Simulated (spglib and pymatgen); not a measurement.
Simulated powder pattern, Fe Kα, λ = 1.93735 Å (kinematic, ideal powder, no thermal factors, no anomalous dispersion; the 14 strongest lines at most, above 1 %, up to 2θ = 90°):

| 2θ (°) | I/Imax (%) |
|---|---|
| 49.37 | 62 |
| 57.67 | 100 |
| 86.00 | 58 |

Which structure gives this pattern?
A. LiBr, Fm-3m (No. 225), a = b = c = 5.4454 Å, α = β = γ = 90.00°
B. Li3Sb, Fm-3m (No. 225), a = b = c = 6.5449 Å, α = β = γ = 90.00°
C. RbH, Fm-3m (No. 225), a = b = c = 6.0082 Å, α = β = γ = 90.00°
D. LiH, Fm-3m (No. 225), a = b = c = 4.0172 Å, α = β = γ = 90.00°

D, LiH, Fm-3m (No. 225), a = b = c = 4.0172 Å, α = β = γ = 90.00°

Other candidates: RbH, DFT-relaxed, Materials Project mp-24721; Li3Sb, DFT-relaxed, Materials Project mp-2074; LiBr, DFT-relaxed, Materials Project mp-23259.

The structure is the DFT-relaxed one (GGA, GGA+U or r2SCAN) of Materials Project entry mp-23703. Analysis: spglib and pymatgen, 0.01 Å.
